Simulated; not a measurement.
Input file for the program:

Input:
```yaml
crystal:
  lattice:
    - [8.389667723, 0.0, 0.0]
    - [0.0, 13.4251371747, 0.0]
    - [-5.0997571387, 0.0, 8.0625374811]
  atoms:
    - { symbol: S, position: [0.6453077255, 0.6507156038, 0.3203100756] }
    - { symbol: S, position: [0.3546922745, 0.3492843962, 0.6796899244] }
    - { symbol: S, position: [0.3546922745, 0.6507156038, 0.1796899244] }
    - { symbol: S, position: [0.6453077255, 0.3492843962, 0.8203100756] }
    - { symbol: S, position: [0.8068360144, 0.4209090799, 0.3385123633] }
    - { symbol: S, position: [0.1931639856, 0.5790909201, 0.6614876367] }
    - { symbol: S, position: [0.1931639856, 0.4209090799, 0.1614876367] }
    - { symbol: S, position: [0.8068360144, 0.5790909201, 0.8385123633] }
    - { symbol: S, position: [0.7433996129, 0.5545737062, 0.2153089981] }
    - { symbol: S, position: [0.2566003871, 0.4454262938, 0.7846910019] }
    - { symbol: S, position: [0.2566003871, 0.5545737062, 0.2846910019] }
    - { symbol: S, position: [0.7433996129, 0.4454262938, 0.7153089981] }
    - { symbol: S, position: [0.5856636878, 0.3239481152, 0.2035926324] }
    - { symbol: S, position: [0.4143363122, 0.6760518848, 0.7964073676] }
    - { symbol: S, position: [0.4143363122, 0.3239481152, 0.2964073676] }
    - { symbol: S, position: [0.5856636878, 0.6760518848, 0.7035926324] }
    - { symbol: S, position: [0.0827400394, 0.2077536273, 0.8774510874] }
    - { symbol: S, position: [0.9172599606, 0.7922463727, 0.1225489126] }
    - { symbol: S, position: [0.9172599606, 0.2077536273, 0.6225489126] }
    - { symbol: S, position: [0.0827400394, 0.7922463727, 0.3774510874] }
    - { symbol: S, position: [0.2465717769, 0.9775943706, 0.012981076] }
    - { symbol: S, position: [0.7534282231, 0.0224056294, 0.987018924] }
    - { symbol: S, position: [0.7534282231, 0.9775943706, 0.487018924] }
    - { symbol: S, position: [0.2465717769, 0.0224056294, 0.512981076] }
    - { symbol: S, position: [0.3058203803, 0.1126379067, 0.9492459918] }
    - { symbol: S, position: [0.6941796197, 0.8873620933, 0.0507540082] }
    - { symbol: S, position: [0.6941796197, 0.1126379067, 0.5507540082] }
    - { symbol: S, position: [0.3058203803, 0.8873620933, 0.4492459918] }
    - { symbol: S, position: [0.1451676155, 0.882080562, 0.8147027713] }
    - { symbol: S, position: [0.8548323845, 0.117919438, 0.1852972287] }
    - { symbol: S, position: [0.8548323845, 0.882080562, 0.6852972287] }
    - { symbol: S, position: [0.1451676155, 0.117919438, 0.3147027713] }
kpoints:
  mp_grid: { grid: [4, 2, 4] }
  band_path:
    path:
      - [[0.0, 0.0, 0.0], [0.0, 0.5, 0.0], [0.0, 0.5, 0.5], [0.0, 0.0, 0.5], [0.0, 0.0, 0.0], [-0.5, 0.0, 0.5], [-0.5, 0.5, 0.5], [0.0, 0.5, 0.0], [-0.5, 0.5, 0.0], [-0.5, 0.0, 0.0], [0.0, 0.0, 0.0]]  # Γ-Z-D-B-Γ-A-E-Z-C_2-Y_2-Γ
      - [VBM, CBM]
    npoints: 6
hamiltonian:
  xc: r2scan
  pseudopotentials: { kind: paw }
scf:
  n_extra_bands: 40
  convergence: { dr2_threshold: 0.0000000001 }
  occupations: { method: fixed }
checkpoint: { write: static.run }
output:
  forces: true
  stress: true
  eigenvalues: true
  cutoff_correction: 700 eV
  dos:
    e_range: [-15.0, 12.0]
    de: 0.05
    nscf_kmesh: { grid: [6, 4, 5] }
    projected: { site_lists: { cell: [S] } }
```

Output (shortened):

```
Pseudopotential: S, paw, valence charge 6
Functional definition: r2SCAN
Crystal: 32 atoms, lattice volume = 908.103 Å³
Basis set: ecut = 500 eV, 23013 PW (Γ), exchange–correlation on 256×400×288 points (64 copies of the dense FFT grid, shifted against one another)
Bands: 136, of which v1, the nominal top of the filled ones, is band 96 counted from 1 (95 counted from 0)
Symmetry: 4 space group operations
Space group: P2/c (ITA 13), of the structure as read, at distance tolerance 9.7e-5 Å
k-points: 20 of 32
SCF iter   1: F=—  HF=-28985.965542 eV  |F-HF|=—  |Δ(HF+E_count)|=         —  Δρ=5.38e-3  dr2=2.55e-1  dr2_τ=4.88e-1  ethr=1.77e-3  ⟨swp⟩=5.0  Hψ=9937  notcnv=0  defer=675
preconditioner: auto → Resta (q_TF=auto, 2.106 Å⁻¹)
SCF iter   2: F=—  HF=-28986.094655 eV  |F-HF|=—  |Δ(HF+E_count)|=   1.29e-1  Δρ=2.81e-3  dr2=5.61e-2  dr2_τ=1.38e-3  ethr=1.33e-4  ⟨swp⟩=2.0  Hψ=4400  notcnv=0  defer=753
SCF iter   3: F=—  HF=-28986.073583 eV  |F-HF|=—  |Δ(HF+E_count)|=   2.11e-2  Δρ=3.22e-4  dr2=8.15e-4  dr2_τ=9.48e-5  ethr=2.92e-5  ⟨swp⟩=3.0  Hψ=3489  notcnv=0  defer=760
SCF iter   4: F=—  HF=-28986.073943 eV  |F-HF|=—  |Δ(HF+E_count)|=   3.60e-4  Δρ=1.09e-4  dr2=1.49e-4  dr2_τ=1.05e-5  ethr=4.25e-7  ⟨swp⟩=2.0  Hψ=3972  notcnv=0  defer=760
SCF iter   5: F=—  HF=-28986.073969 eV  |F-HF|=—  |Δ(HF+E_count)|=   2.62e-5  Δρ=3.39e-5  dr2=1.97e-5  dr2_τ=8.73e-7  ethr=7.77e-8  ⟨swp⟩=2.0  Hψ=3332  notcnv=0  defer=711
SCF iter   6: F=—  HF=-28986.073977 eV  |F-HF|=—  |Δ(HF+E_count)|=   8.46e-6  Δρ=8.98e-6  dr2=1.03e-6  dr2_τ=4.90e-8  ethr=1.03e-8  ⟨swp⟩=2.0  Hψ=3404  notcnv=0  defer=686
SCF iter   7: F=—  HF=-28986.073441 eV  |F-HF|=—  |Δ(HF+E_count)|=   5.36e-4  Δρ=3.31e-6  dr2=1.80e-7  dr2_τ=1.24e-8  ethr=5.38e-10  ⟨swp⟩=2.0  Hψ=4251  notcnv=0  defer=680
SCF iter   8: F=—  HF=-28986.073441 eV  |F-HF|=—  |Δ(HF+E_count)|=   3.44e-8  Δρ=1.02e-6  dr2=2.36e-8  dr2_τ=1.35e-9  ethr=9.38e-11  ⟨swp⟩=2.0  Hψ=3563  notcnv=0  defer=680
SCF iter  11: F=-28986.073441 eV  HF=-28986.073441 eV  |F-HF|=7.28e-12  |Δ(HF+E_count)|=  1.06e-10  Δρ=4.31e-8  dr2=3.90e-11  dr2_τ=2.25e-12  ethr=1.00e-12  ⟨swp⟩=17.6  Hψ=19870  notcnv=0
SCF 1 converged in 11 iterations: F = -28986.073441 eV  dr2 = 3.90e-11
NSCF: frozen V_eff on 80 k-points
NSCF: frozen V_eff on 80 k-points
NSCF: frozen V_eff on 80 k-points
NSCF: frozen V_eff on 80 k-points
NSCF: frozen V_eff on 80 k-points
NSCF: frozen V_eff on 41 k-points
NSCF: frozen V_eff on 33 k-points
NSCF: frozen V_eff on 39 k-points
NSCF: frozen V_eff on 12 k-points
NSCF: frozen V_eff on 13 k-points
NSCF: frozen V_eff on 5 k-points
NSCF: frozen V_eff on 68 k-points
NSCF: frozen V_eff on 48 k-points
SCF converged after 11 iterations
Free energy (F): -28986.073441 eV
Harris-Foulkes:  -28986.073441 eV  (|F-HF|=7.28e-12)
Internal energy: -28986.073441 eV  (E = F + TS)
E sigma→0 (E₀):  -28986.073441 eV
Estimated correction to a cutoff of 700 eV: -0.026205 eV
Fermi energy:    1.735520 eV
--- Per-component energies (eV) ---
  E_band       = -893.620105
  E_kinetic    = 3378.778175
  E_local      = -6552.491684  (includes V_loc(G=0)·N_el)
  E_nonlocal   = 919.136052
  E_hartree    = 2185.516447
  E_xc         = -2906.484414
  E_vxc        = -2998.810718  (∫ρ·V_xc dr)
  E_paw        = -19501.842300  (= ΣΔE_a)
  E_vpaw       = -162.849405  (= ΣTr[D̂ρ^β])
  E_aug_tail   = 0.000030  (compensation charges beyond the density's cutoff)
  E_vtau       = 151.584524  (kinetic-family band-sum trace: ∫τ·v_τ [+ j·A + Jᵃ·Aᵃ] dr)
  E_ewald      = -6505.173211
  E_core_change = -3.512536  (= ΣΔE_core)
  E_smearing   =  0.000000  (= −TS)
  E_closure    =  0.000000  (closes the sum)
  Σ components = -28986.073441   (vs F -28986.073441, Δ=0.00e0)
  [band-id]    e_kinetic+e_local+e_nonlocal+2·e_hartree+e_vxc+e_vpaw+e_augmentation_tail+e_vtau = -893.620132   (vs E_band -893.620105, Δ=-2.70e-5)
--- Forces (eV/Å), atoms counted from 1 ---
  atom   1  S     -0.00040255    -0.00045461     0.00043935
  atom   2  S      0.00040255     0.00045461    -0.00043935
  atom   3  S      0.00040255    -0.00045461    -0.00043935
  atom   4  S     -0.00040255     0.00045461     0.00043935
  atom   5  S     -0.00059103    -0.00170373    -0.00099998
  atom   6  S      0.00059103     0.00170373     0.00099998
  atom   7  S      0.00059103    -0.00170373     0.00099998
  atom   8  S     -0.00059103     0.00170373    -0.00099998
  atom   9  S      0.00067255     0.00074048    -0.00012458
  atom  10  S     -0.00067255    -0.00074048     0.00012458
  atom  11  S     -0.00067255     0.00074048     0.00012458
  atom  12  S      0.00067255    -0.00074048    -0.00012458
  atom  13  S     -0.00066860     0.00185391    -0.00081330
  atom  14  S      0.00066860    -0.00185391     0.00081330
  atom  15  S      0.00066860     0.00185391     0.00081330
  atom  16  S     -0.00066860    -0.00185391    -0.00081330
  atom  17  S      0.00120878     0.00080314     0.00014903
  atom  18  S     -0.00120878    -0.00080314    -0.00014903
  atom  19  S     -0.00120878     0.00080314    -0.00014903
  atom  20  S      0.00120878    -0.00080314     0.00014903
  atom  21  S      0.00010847     0.00056539     0.00109658
  atom  22  S     -0.00010847    -0.00056539    -0.00109658
  atom  23  S     -0.00010847     0.00056539    -0.00109658
  atom  24  S      0.00010847    -0.00056539     0.00109658
  atom  25  S     -0.00029864    -0.00116014    -0.00229087
  atom  26  S      0.00029864     0.00116014     0.00229087
  atom  27  S      0.00029864    -0.00116014     0.00229087
  atom  28  S     -0.00029864     0.00116014    -0.00229087
  atom  29  S     -0.00030473     0.00040455    -0.00135724
  atom  30  S      0.00030473    -0.00040455     0.00135724
  atom  31  S      0.00030473     0.00040455     0.00135724
  atom  32  S     -0.00030473    -0.00040455    -0.00135724
  max |Σ_I F_I| component: 4.34e-19 eV/Å
--- Stress (GPa, compression-positive) ---
       -0.000761       0.000000      -0.000053
        0.000000      -0.001742       0.000000
       -0.000053       0.000000      -0.001776
  P = ⅓ Tr σ = -0.0014 GPa (-0.014 kbar)
--- Band table (eV; the first three rows and the last of 20) ---
  k-point 0: bands = ["-15.2728", "-15.1746", "-15.1476", "-15.1061", "-14.4084", "-14.3586", "-14.3163", "-14.3148", "-14.3073", "-14.2718", "-14.2624", "-14.2619", "-12.1131", "-12.1094", "-12.1023", "-12.0937", "-12.0774", "-12.0526", "-12.0433", …
  k-point 1: bands = ["-15.2521", "-15.1657", "-15.1598", "-15.1207", "-14.4038", "-14.3456", "-14.3420", "-14.3077", "-14.3062", "-14.2723", "-14.2716", "-14.2638", "-12.1263", "-12.1091", "-12.1017", "-12.0740", "-12.0645", "-12.0524", "-12.0449", …
  k-point 2: bands = ["-15.2027", "-15.2027", "-15.1450", "-15.1450", "-14.3813", "-14.3813", "-14.3195", "-14.3195", "-14.2900", "-14.2900", "-14.2713", "-14.2713", "-12.1250", "-12.1250", "-12.0790", "-12.0790", "-12.0541", "-12.0541", "-12.0246", …
  k-point 19: bands = ["-15.2035", "-15.2035", "-15.1389", "-15.1389", "-14.3634", "-14.3634", "-14.3315", "-14.3315", "-14.3041", "-14.3041", "-14.2743", "-14.2743", "-12.1218", "-12.1218", "-12.0937", "-12.0937", "-12.0446", "-12.0446", "-12.0130", …
```

Cost: around 70 core-minutes (rough) on shared cores.

The workflow started from a Materials Project entry (that database holds measured and hypothetical structures alike); the Crystallography Open Database files this formula in space group No. 13, but the cells were not matched. It is not the phase usual at ambient conditions (space group No. 70). Symmetry was held in the r²SCAN relaxation; its stability against distortions is not shown here. A crystal of weakly bound molecules computed without a dispersion correction: the cell and the soft elastic constants depend strongly on that.

Potentials: the later of the program's two PAW sets.

The program is a plane-wave DFT code.
